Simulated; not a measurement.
NbAs (NbAs type, space group I4_1md)

```
CELL_PARAMETERS angstrom
     -1.73679     1.73679     5.87436
      1.73679    -1.73679     5.87436
      1.73679     1.73679    -5.87436
ATOMIC_POSITIONS crystal
  Nb 0.99889 0.99889 0.00000
  Nb 0.74889 0.24889 0.50000
  As 0.41711 0.41711 0.00000
  As 0.16711 0.66711 0.50000
```

This relaxed cell (volume V₀) is scaled evenly in all directions, its shape held. The atoms relax within the cell's symmetry.

Calculation: PBE (plane waves to 420 eV, PAW, scalar-relativistic). k mesh 19×19×19 (Γ-centred), Fermi-Dirac smearing 0.05 eV. Energies are smeared free energies. Compression counts positive. With the shape held, the modulus is that of even scaling; a crystal free to change shape is softer. At this level the bands of NbAs touch or barely overlap. NbAs is run without spin polarisation. NbAs was relaxed with its symmetry unable to fall. Relaxed NbAs has the space group of a phase filed in the COD or a table of measured cells, and wasn't matched to it further. ΔE is measured from the relaxed starting cell. The last digit holds for this mesh only.

```
V (Å³/atom)  ΔE (meV/atom)
-----------  -------------
14.884               316.3
15.452               189.4
16.019                99.9
16.586                41.7
17.153                 9.8
17.720                 0.0
18.287                 8.7
18.854            withheld
19.421                70.4
19.988               118.7
20.555               176.2
```

Fit a third-order Birch-Murnaghan form (E₀, V₀, B₀, B₀′ free) to the given rows and predict ΔE at V = 18.854.

Least squares on the 10 given rows: ΔE = E₀ + (9V₀B₀/16)·y²·[2 + (B₀′ − 4)y], y = (V₀/V)^(2/3) − 1, with V₀ = 17.722 Å³/atom, B₀ = 162.9 GPa (160.2 GPa = 1 eV/Å³; the term in eV is multiplied by 1000), B₀′ = 4.41, E₀ = 0.05 meV/atom; root-mean-square residual 0.10 meV/atom. At 18.854 the fit gives 32.9 meV/atom; the calculation gives 33.1 meV/atom, so the interpolation is off by -0.2 (-0.6 %). For the pressure the fit gives -8.8 GPa against the computed -8.8 GPa.

(Under strain, the slope of the energy per volume gives the stress and its curvature an elastic modulus.)
